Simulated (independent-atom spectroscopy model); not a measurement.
## Ion backscattering of Cs₂Sr₂O₃

Material: Cs₂Sr₂O₃, density 4.472 g/cm³ (from a DFT-relaxed cell). Calculated for a thin film: kinematic factor at the mean atomic weight, Rutherford cross section in the laboratory frame with L'Ecuyer screening, area = atoms × cross section. Energy loss, isotope splitting and nuclear resonances are left out, resolution is ideal, and atoms about as light as the ion give no peak.

Input settings:

```yaml
task: "rbs"
elements: ["Cs", "Sr", "O"]
counts: [2, 2, 3]
density: 4.472   # g/cm^3
ion: "He"
ion_energy: 1.0   # MeV
scattering_angle: 120   # deg
```

Conditions: 1 MeV ⁴He ions, scattering angle 120°.

```
energy (keV)  assignment  relative intensity  kinematic factor  cross section (b/sr)
         464           O                 3.0            0.4635                 0.547
         872          Sr                48.1            0.8718                  13.1
         914          Cs               100.0            0.9136                  27.3
```

Q: How do the shares of the listed intensity compare with the atomic fractions?

A: Cs: 66.2 % of the intensity, 28.6 % of the atoms; Sr: 31.8 % of the intensity, 28.6 % of the atoms; O: 2.0 % of the intensity, 42.9 % of the atoms. The Rutherford cross section grows roughly as Z².
